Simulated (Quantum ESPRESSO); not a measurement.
# NaBH₄ (changed cell): field gradients at the nuclei

```
CELL_PARAMETERS angstrom
      4.31908     0.00000     0.00000
      0.00000     4.31908     0.00000
      0.00000     0.00000     5.68285
ATOMIC_POSITIONS crystal
  Na 0.50000 0.50000 0.50000
  Na 0.00000 0.00000 0.00000
  B  0.50000 0.50000 0.00000
  B  0.00000 0.00000 0.50000
  H  0.99186 0.23266 0.37740
  H  0.23266 0.00814 0.62260
  H  0.00814 0.76734 0.37740
  H  0.76734 0.99186 0.62260
  H  0.49186 0.26734 0.12260
  H  0.73266 0.49186 0.87740
  H  0.50814 0.73266 0.12260
  H  0.26734 0.50814 0.87740
```
The cell was made here from a computed Materials Project entry: strained by -2 % along the unique axis and by +1 % across it, atoms relaxed (PBE without dispersion, pw.x of a modified build of Quantum ESPRESSO, symmetry kept). The parent is NaBH4 in P-42₁c; whether this form has been observed was not checked. Stability against distortions was not tested.

Principal values are ordered |Vxx| ≤ |Vyy| ≤ |Vzz|, η = (Vxx − Vyy)/Vzz, and C_Q = eQVzz/h is given by its size. Cores are frozen. Against all-electron runs on small test molecules, this scheme's |Vzz| missed by −3 to +1 % on H. Na had no test against all-electron runs.

Quadrupole moments taken as inputs (sizes, barn, from the tables of PySCF and pymatgen): ²³Na 0.104, ¹¹B 0.0406, ²H 0.00286.

What do the calculations give at each independent site (field gradients by PBE PAW (JTH datasets; density from pw.x of Quantum ESPRESSO, gradients reconstructed from it by a script), 30 Ha, k-mesh 5×5×4 through Γ)?


```tsv
site	site symmetry	Vzz (10²¹ V/m²)	η_Q	∣C_Q∣ (MHz)
Na (atoms 1, 2)	-4	-0.64	0.00	1.61 (²³Na)
B (atoms 3, 4)	-4	under 0.2	–	under 0.19 (¹¹B)
H (atoms 5, 6, 7, 8, 9, 10, …)	1	1.73	0.03	0.12 (²H)
```
